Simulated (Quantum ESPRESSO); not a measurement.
## Kohn-Sham bands of SnSe (Cmcm)

```yaml
crystal:
  lattice:
    - [0.00000, 0.00000, 4.25994]
    - [-4.27066, 0.00000, 0.00000]
    - [2.13533, -6.02403, 0.00000]
  atoms:
    - { symbol: Sn, position: [0.75000, 0.12871, 0.25742] }
    - { symbol: Sn, position: [0.25000, 0.87129, 0.74258] }
    - { symbol: Se, position: [0.75000, 0.35327, 0.70654] }
    - { symbol: Se, position: [0.25000, 0.64673, 0.29346] }
```

Materials Project entry mp-2168; symmetrised, unrelaxed at this level. COD (Crystallography Open Database) has the formula in 3 space groups, this one among them (matched by group alone). Method: PBEsol plane waves in Quantum ESPRESSO 7.5 (PseudoDojo norm-conserving files, 69 Ry, spinors with spin-orbit coupling), Bloch states on a 4×4×4 mesh through Γ, Wannier90 4.0.1. Density: 8×8×8 mesh, Gaussian smearing 0.01 Ry. With spin-orbit coupling a semilocal functional can close or falsely invert a small gap; the band order was not checked against a better method. The gap is small at this level and was sampled on the meshes and a path alone.

Energies are relative to the valence-band maximum; weights are on the orthonormalised atomic waves of the pseudopotential files, averaged over the group. 60 electrons a cell are treated as valence.

```tsv
bands	from (eV)	to (eV)	filling	weight on atomic waves
1–8	-47.99	-47.99	filled	?
9–20	-47.10	-47.09	filled	?
21–28	-21.91	-21.89	filled	?
29–40	-20.88	-20.84	filled	?
41–44	-13.74	-12.29	filled	?
45–60	-8.02	0.00	filled	?
```

Task: Which atomic shells make up each group?

Result: 
- 1–8, weight on atomic waves: Se 3d 100 %
- 9–20, weight on atomic waves: Se 3d 100 %
- 21–28, weight on atomic waves: Sn 4d 100 %
- 29–40, weight on atomic waves: Sn 4d 100 %
- 41–44, weight on atomic waves: Se 4s 80 %, Sn 5p 13 %, Sn 5s 5 %
- 45–60, weight on atomic waves: Se 4p 55 %, Sn 5s 22 %, Sn 5p 20 %

The Kohn-Sham gap over both meshes and the path is 0.20 eV.
